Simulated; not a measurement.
Consider the following.

ZrRu:
```
ZrRu
1.0
    0.00000     2.64356     2.64356
    2.64356     0.00000     2.64356
    2.64356     2.64356     0.00000
Ru Zr
1 1
Direct
  0.00000   0.00000   0.00000
  0.50000   0.50000   0.50000
```

This is the PBEsol-relaxed structure.

**Question.** All from PBEsol in a plane-wave PAW code, unless another level is named. Predict the highest zone-centre frequency.

**Answer.** 170 cm⁻¹.

**Question.** Predict the bulk modulus (Birch–Murnaghan fit).

**Answer.** 154 GPa.

Space group Fm-3m (rock salt). The start of the workflow was typed in or built on a structure type; neither database checked (COD, Materials Project) lists it. COD files the formula under space group No. 221, so this cell is another polymorph or a model. Its standing as an ambient phase is unchecked. Symmetry was held in the PBEsol relaxation. At this level the phase is mechanically unstable. The run is not spin-polarised. As this level gives no gap, phonon frequencies hold no LO–TO term and depend on the k-mesh and smearing (Fermi–Dirac, 0.1 eV here).

Potentials: the earlier of the program's two PAW sets. The files were generated under PBE; for other functionals the program regenerates the frozen cores, and for LDA and PBEsol the local potential too.
